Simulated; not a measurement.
An input:

Input:
```yaml
crystal:
  lattice:
    - [3.0875560792, 0.0, 0.0]
    - [-1.5437780396, 2.6739020002, 0.0]
    - [0.0, 0.0, 32.0]
  periodic: [true, true, false]
  atoms:
    - { symbol: B, position: [0.3333333333, 0.6666666667, 0.5] }
    - { symbol: B, position: [0.6666666667, 0.3333333333, 0.5] }
    - { symbol: Nb, position: [0.0, 0.0, 0.5476971575] }
    - { symbol: Nb, position: [0.0, 0.0, 0.4523028425] }
kpoints:
  mp_grid: { grid: [24, 24, 1] }
hamiltonian:
  xc: r2scan
  dispersion: d4
  pseudopotentials: { kind: paw }
scf:
  occupations: { method: gaussian, width: 0.05 }
relax:
  f_tol: 0.002
  max_steps: 80
  cell: { stress_2d_tol: 0.01 }
output:
  eigenvalues: true
```

**Question.** How many symmetry operations and irreducible k-points will the run report?

**Answer.** 24 operations, 61 of 576 k-points.

**Question.** With a cutoff of 500 eV, how many plane waves at Γ?

**Answer.** 6789.

It took roughly 2.5 core-minutes on shared server cores.

Space group P6/mmm (hexagonal MBene M2B2-type). The layer was typed in or built on a layer type; whether it exists free-standing was not checked. The r²SCAN+D4 relaxation kept the symmetry of its start; whether a distortion lowers the energy is not shown. No spin polarisation was allowed.

Potentials: the later of the program's two PAW sets.

The program is a plane-wave DFT code.
